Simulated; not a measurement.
A distorted cell of ZrSi2 (C49 type, space group Cmcm):

```xyz
6
Lattice="1.8443 -7.4292 0.0000 1.8443 7.4292 0.0000 0.0000 0.0000 3.6668" Properties=species:S:1:pos:R:3 pbc="T T T"
Si     1.8443    -6.6606     2.7501
Si     1.8443     6.6606     0.9167
Si     1.8443     3.7175     2.7501
Si     1.6605    -3.9013     0.9167
Zr     1.8443    -1.5726     2.7501
Zr     1.8443     1.5726     0.9167
```

These are r2SCAN (plane waves to 500 eV, PAW, scalar-relativistic) values and carry that method's errors. k mesh 11×11×10 (Γ-centred), Fermi-Dirac smearing 0.05 eV. The energy includes the smearing's −TS. Compression counts positive. With partly filled bands, energies and forces of such displacements shift with the k mesh and the smearing. Relaxed ZrSi2 has the space group of a phase filed in the COD or a table of measured cells, and wasn't matched to it further. ZrSi2 is run without spin polarisation. ZrSi2 was relaxed with its symmetry unable to fall.

Question: What forces act on the atoms (eV/Å, Cartesian)?

Answer: 
```csv
atom,Fx,Fy,Fz
Si1,-0.071,-0.094,0.000
Si2,0.008,-0.102,0.000
Si3,-0.307,0.003,0.000
Si4,1.231,1.748,0.000
Zr5,-0.197,-0.532,0.000
Zr6,-0.664,-1.024,0.000
```

Question: What is the stress tensor (GPa)?

Answer: 
```
    2.2      1.5      0.0
    1.5      1.5      0.0
    0.0      0.0     -0.1
```
The pressure, a third of the trace, is 1.2 GPa.

Question: In it atom 4 sits (-0.184, -0.184, 0.000) Å away from its relaxed site. What is its energy relative to the relaxed cell?

Answer: 253 meV/cell.

(A displaced cell: forces are minus the slopes of the energy, force constants its curvatures, and phonons follow from these.)
